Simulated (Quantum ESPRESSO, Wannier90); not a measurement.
**Tight-binding from DFT: MoS2 monolayer**

```yaml
crystal:
  lattice:
    - [3.18543, 0.00000, 0.00000]
    - [-1.59271, 2.75866, 0.00000]
    - [0.00000, 0.00000, 17.10325]
  atoms:
    - { symbol: Mo, position: [0.00000, 0.00000, 0.00000] }
    - { symbol: S, position: [0.66667, 0.33333, 0.90928] }
    - { symbol: S, position: [0.66667, 0.33333, 0.09072] }
```

Materials Project entry mp-1018809; symmetrised, unrelaxed at this level. Method: PBEsol plane waves in Quantum ESPRESSO 7.5 (PseudoDojo norm-conserving files, 64 Ry, spinors with spin-orbit coupling), Bloch states on a 12×12×1 mesh through Γ, Wannier90 4.0.1. Density: 12×12×1 mesh, Gaussian smearing 0.01 Ry. The layer is cut from the bulk entry, unrelaxed, and repeats every 17.1 Å along c.

The model has 22 functions (hydrogen-like Mo: d; S: p), is frozen up to 4.9 eV relative to the valence-band maximum and follows pw.x to 0.1 meV rms, 0.7 meV at worst, for states up to 2.6 eV relative to the valence-band maximum; higher states were not compared on the path.

Task: How large is the Berry curvature Ω_z (Ω = ∇×A, A = i⟨u|∇u⟩), summed over the model's filled bands (both spins), along the path Γ–M–K–Γ?

Result: It peaks at -19 Å² at K, and has the opposite sign at −k.

| k1 | k2 | Ω_z (Å²) |
|---|---|---|
| 0.000 | 0.000 | 0.00 |
| 0.038 | 0.000 | 0.00 |
| 0.096 | 0.000 | 0.00 |
| 0.135 | 0.000 | 0.02 |
| 0.192 | 0.000 | 0.03 |
| 0.231 | 0.000 | 0.03 |
| 0.288 | 0.000 | 0.04 |
| 0.327 | 0.000 | 0.05 |
| 0.385 | 0.000 | 0.06 |
| 0.423 | 0.000 | 0.05 |
| 0.462 | 0.000 | 0.03 |
| 0.489 | 0.022 | -0.96 |
| 0.467 | 0.067 | -2.54 |
| 0.433 | 0.133 | -3.95 |
| 0.411 | 0.178 | -5.12 |
| 0.378 | 0.244 | -9.55 |
| 0.356 | 0.289 | -15.35 |
| 0.322 | 0.322 | -18.07 |
| 0.300 | 0.300 | -10.95 |
| 0.267 | 0.267 | -3.72 |
| 0.244 | 0.244 | -2.30 |
| 0.222 | 0.222 | -2.17 |
| 0.189 | 0.189 | -2.88 |
| 0.167 | 0.167 | -3.30 |
| 0.133 | 0.133 | -3.49 |
| 0.111 | 0.111 | -3.09 |
| 0.078 | 0.078 | -1.57 |
| 0.056 | 0.056 | -0.62 |
| 0.022 | 0.022 | -0.04 |
| 0.000 | 0.000 | 0.00 |
